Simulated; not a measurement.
Unnamed-code input:

Unnamed-code input:
```yaml
crystal:
  lattice:
    - [-1.6030822121, 1.6030822121, 2.5115284004]
    - [1.6030822121, -1.6030822121, 2.5115284004]
    - [1.6030822121, 1.6030822121, -2.5115284004]
  atoms:
    - { symbol: In, position: [0.0, 0.0, 0.0] }
kpoints:
  mp_grid: { grid: [18, 18, 18] }
  band_path:
    path:
      - [[0.0, 0.0, 0.0], [0.0, 0.0, 0.5], [0.25, 0.25, 0.25], [0.0, 0.5, 0.0], [0.0, 0.0, 0.0], [0.5, 0.5, -0.5], [0.3518533721, 0.6481466279, -0.3518533721]]  # Γ-X-P-N-Γ-M-S
      - [[-0.3518533721, 0.3518533721, 0.3518533721], [0.0, 0.0, 0.0]]  # S_0-Γ
      - [[0.0, 0.0, 0.5], [-0.2037067442, 0.2037067442, 0.5]]  # X-R
      - [[0.5, 0.5, -0.2037067442], [0.5, 0.5, -0.5]]  # G-M
    npoints: 12
hamiltonian:
  xc: r2scan
  dispersion: d4
  pseudopotentials: { paw: { folder: ./paw }, kind: paw }
scf:
  n_extra_bands: 8
  convergence: { dr2_threshold: 0.0000000001 }
  occupations: { method: gaussian, width: 0.1 }
checkpoint: { write: metal.run }
output:
  forces: true
  stress: true
  eigenvalues: true
  cutoff_correction: 700 eV
  dos:
    e_range: [-15.0, 12.0]
    de: 0.05
    nscf_kmesh: { grid: [27, 27, 27] }
    projected: { site_lists: { cell: [In] } }
```

Output (shortened):

```
Pseudopotentials: kind: paw
Pseudopotential: In, paw, valence charge 13
Functional definition: r2SCAN
Crystal: 1 atoms, lattice volume = 25.817 Å³
Basis set: ecut = 500 eV, 657 PW (Γ), exchange–correlation on 100×100×100 points (64 copies of the dense FFT grid, shifted against one another)
Bands: 15, of which v1, the nominal top of the filled ones, is band 7 counted from 1 (6 counted from 0)
Symmetry: 16 space group operations
Space group: I4/mmm (ITA 139), of the structure as read, at distance tolerance 3.0e-5 Å
k-points: 480 of 5832
PAW frozen core: In, regenerated for the run's functional
Initial density: superposition of atomic densities (chi_scale 0.1, normalization cell)
Initial wavefunctions: pseudopotential atomic-orbital guess
Eigensolver: davidson
Functional: x = r2scan, c = r2scan; τ floored in thin density (d = 2e-4 eV/Å³)
iter 1 solved again at ethr=3.90e-4 eV; its pass at ethr=3.10e-3 eV (dr2=5.07e-2 eV) is discarded
SCF iter   1: F=—  HF=-5611.971935 eV  |F-HF|=—  |Δ(HF+E_count)|=         —  Δρ=1.45e-2  dr2=5.06e-2  dr2_τ=1.72e-3  ethr=3.90e-4  ⟨swp⟩=1.8  Hψ=54536  notcnv=0
all-band conjugate gradients solve this SCF's bands
preconditioner: auto → none
SCF iter   2: F=—  HF=-5611.982815 eV  |F-HF|=—  |Δ(HF+E_count)|=   1.09e-2  Δρ=1.03e-2  dr2=2.17e-2  dr2_τ=3.70e-4  ethr=3.90e-4  ⟨swp⟩=2.0  Hψ=11237  notcnv=0
SCF iter   3: F=—  HF=-5611.996938 eV  |F-HF|=—  |Δ(HF+E_count)|=   1.41e-2  Δρ=1.68e-3  dr2=9.79e-4  dr2_τ=2.64e-5  ethr=1.67e-4  ⟨swp⟩=2.7  Hψ=13878  notcnv=0  defer=542
SCF iter   4: F=—  HF=-5611.997559 eV  |F-HF|=—  |Δ(HF+E_count)|=   6.21e-4  Δρ=4.36e-4  dr2=2.95e-5  dr2_τ=6.49e-7  ethr=7.53e-6  ⟨swp⟩=2.0  Hψ=9633  notcnv=0  defer=542
SCF iter   5: F=—  HF=-5611.997597 eV  |F-HF|=—  |Δ(HF+E_count)|=   3.87e-5  Δρ=6.59e-5  dr2=6.49e-7  dr2_τ=4.43e-8  ethr=2.27e-7  ⟨swp⟩=2.0  Hψ=9777  notcnv=0  defer=542
SCF iter   6: F=—  HF=-5611.997600 eV  |F-HF|=—  |Δ(HF+E_count)|=   2.20e-6  Δρ=1.17e-5  dr2=3.42e-8  dr2_τ=3.69e-10  ethr=4.99e-9  ⟨swp⟩=2.0  Hψ=9799  notcnv=0  defer=542
SCF iter   7: F=—  HF=-5611.997600 eV  |F-HF|=—  |Δ(HF+E_count)|=   8.56e-8  Δρ=2.24e-6  dr2=1.47e-9  dr2_τ=7.04e-12  ethr=2.63e-10  ⟨swp⟩=2.0  Hψ=9682  notcnv=0  defer=542
SCF iter   8: F=-5611.997600 eV  HF=-5611.997600 eV  |F-HF|=1.00e-11  |Δ(HF+E_count)|=   3.19e-9  Δρ=1.62e-7  dr2=7.45e-12  dr2_τ=8.84e-14  ethr=1.00e-12  ⟨swp⟩=6.5  Hψ=24700  notcnv=0
SCF 1 converged in 8 iterations: F = -5611.997600 eV  dr2 = 7.45e-12
NSCF: frozen V_eff on 112 k-points
NSCF: frozen V_eff on 1470 k-points
SCF converged after 8 iterations
Free energy (F): -5611.997600 eV
Harris-Foulkes:  -5611.997600 eV  (|F-HF|=1.00e-11)
Internal energy: -5611.996119 eV  (E = F + TS)
E sigma→0 (E₀):  -5611.996859 eV
Entropy (-TS):   -0.001480 eV (-1.480 meV/atom)
Estimated correction to a cutoff of 700 eV: -0.000281 eV
Fermi energy:    10.487921 eV
--- Per-component energies (eV) ---
  E_band       = -27.563487
  E_kinetic    = 216.421294
  E_local      = -1005.806406  (includes V_loc(G=0)·N_el)
  E_nonlocal   = 326.927158
  E_hartree    = 403.422394
  E_xc         = -132.363644
  E_vxc        = -95.935649  (∫ρ·V_xc dr)
  E_paw        = -4232.691219  (= ΣΔE_a)
  E_vpaw       = -282.879051  (= ΣTr[D̂ρ^β])
  E_aug_tail   = -0.000080  (compensation charges beyond the density's cutoff)
  E_vtau       = 6.864463  (kinetic-family band-sum trace: ∫τ·v_τ [+ j·A + Jᵃ·Aᵃ] dr)
  E_ewald      = -1188.754471
  E_disp       = -0.116693  (pairwise vdW)
  E_core_change = 0.965550  (= ΣΔE_core)
  E_smearing   = -0.001480  (= −TS)
  E_closure    =  0.000000  (closes the sum)
  Σ components = -5611.997600   (vs F -5611.997600, Δ=0.00e0)
  [band-id]    e_kinetic+e_local+e_nonlocal+2·e_hartree+e_vxc+e_vpaw+e_augmentation_tail+e_vtau = -27.563484   (vs E_band -27.563487, Δ=2.85e-6)
--- Forces (eV/Å), atoms counted from 1 ---
  atom   1  In     0.00000000     0.00000000     0.00000000
  max |Σ_I F_I| component: 0.0 eV/Å
--- Stress (GPa, compression-positive) ---
       -0.006009       0.000000       0.000000
        0.000000      -0.006009       0.000000
        0.000000       0.000000      -0.002570
  P = ⅓ Tr σ = -0.0049 GPa (-0.049 kbar)
  The stress holds the Pulay correction. Without it, at fixed plane waves, as pw.x and ABINIT print it: P = -0.0144 GPa
  The stress includes an estimate of the error left by incomplete SCF convergence (largest component  0.0000 GPa …
--- Band table (eV; the first three rows and the last of 480) ---
  k-point 0: bands = ["-4.9127", "-4.7486", "-4.7486", "-4.7073", "-4.5427", "0.3470", "21.7533", "21.7533", "22.0410", "22.6932", "25.0810", "25.3834", "25.3834", "25.8608", "27.8095"]
  k-point 1: bands = ["-4.8967", "-4.7570", "-4.7411", "-4.7022", "-4.5498", "0.4494", "21.0235", "21.3391", "21.3872", "22.1864", "25.9041", "25.9057", "26.0713", "26.2876", "28.1265"]
  k-point 2: bands = ["-4.8503", "-4.7810", "-4.7191", "-4.6899", "-4.5696", "0.7580", "19.6895", "20.0579", "20.5492", "21.2886", "26.3001", "26.3099", "27.5096", "27.5116", "27.9119"]
  k-point 479: bands = ["-5.0913", "-4.9451", "-4.4465", "-4.4243", "-4.4243", "7.1815", "7.3719", "15.8059", "15.8059", "19.2181", "19.7971", "34.3120", "36.3563", "36.3563", "36.6451"]
  band table: 15 of 15 bands, residual norms ≤ 1.0e-3 eV
```

Cost: about 60 core-seconds (a rough figure) on shared cores.

Symmetry was held in the r²SCAN+D4 relaxation. The pairwise dispersion correction was not fitted to metals. Axis ratios of metals converge slowly with the k-mesh, so a and c are less sure than the volume. Spin–orbit coupling is left out wherever it is not named.

Potentials: the earlier of the program's two PAW sets. The files were generated under PBE; for other functionals the program regenerates the frozen cores, and for LDA and PBEsol the local potential too.

The unnamed code is a plane-wave DFT program.
